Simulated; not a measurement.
# Two structures of SrTi$_{2}$ under several functionals

Plane-wave DFT with scalar-relativistic PAW potentials (420 eV, r2SCAN 500 eV). Each structure was relaxed within its symmetry at each level.
A. I4/mmm, 3 atoms in the computed cell, a = 3.037 Å, c = 15.256 Å; sites (symmetry × multiplicity) Ti 4mm × 4, Sr 4/mmm × 2
B. Fd-3m, 6 atoms in the computed cell, a = 8.404 Å; sites (symmetry × multiplicity) Sr -43m × 8, Ti .-3m × 16
(cells at PBEsol)

Question: Does the choice of functional change which is lower?

Answer:
| level | E(B) − E(A) (meV/atom) | V(A) (Å³/atom) | V(B) (Å³/atom) |
| --- | --- | --- | --- |
| PBEsol | 253 | 23.45 | 24.73 |
| PBE | 222 | 24.73 | 26.08 |

No: at every level A is lower; the difference varies by 30 meV/atom between levels. Functionals that bind more strongly (LDA, PBEsol, a dispersion term) tend to favour the denser structure.

Cost: 4 timed runs behind this (inputs of 3 to 6 atoms) needed 29 s to 2.7 min of wall time each, on one thread of Arm Neoverse V1 or Intel Xeon Platinum 8375C (Ice Lake), where recorded. Some hosts were shared, so the times are rough. The program was a development build.
